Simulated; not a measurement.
# Collinear states of TaCo

Theory: DFT r2SCAN, scalar-relativistic, plane waves, PAW.

```
Ta Co
1.0
     3.06840    0.00000    0.00000
     0.00000    3.06840    0.00000
     0.00000    0.00000    3.06840
Ta Co
1 1
Direct
  0.00000 0.00000 0.00000
  0.50000 0.50000 0.50000
```

```json
{"plane-wave cutoff": "500 eV", "Γ-centred k-mesh": "14×14×14", "occupation rule": "Gaussian smearing, 0.1 eV", "list of starting moments (μB, in atom order)": "1 3", "check for lower electronic states after the SCF": "off"}
```

A propagation vector, in units of the reciprocal vectors, doubles the cell, which takes an equally dense mesh. r2SCAN tends to overstate moments in metals. Site moments are spin moments in atom-centred spheres that scale with the neighbour distance. The states are those that the runs reached from these starts; a lower one can exist.

Question: Order the starts by the energy of the state that they reach, lowest first.
A. no spin
B. antiferromagnetic, doubled cell, propagation vector (1/2, 1/2, 1/2)
C. ferromagnetic

Answer: C (0.00 meV/atom), B (23.1 meV/atom), A (302 meV/atom).

| start | ends | energy above lowest (meV/atom) | site moments (μB) | gap on mesh (eV) | P (GPa) |
| --- | --- | --- | --- | --- | --- |
| no spin | non-magnetic | 302 | none over 0.05 | metal | -7.5 |
| ferromagnetic | ferromagnetic | 0.00 | Ta +0.18, Co +1.69 | metal | 0.6 |
| antiferromagnetic, doubled cell, propagation vector (1/2, 1/2, 1/2) | antiferromagnetic | 23.1 | Co +1.63, Co -1.63 | metal | 0.6 |

Cost: 3 runs of about 2.2 core-minutes in all, on Intel Xeon (Ice Lake) (shared hosts).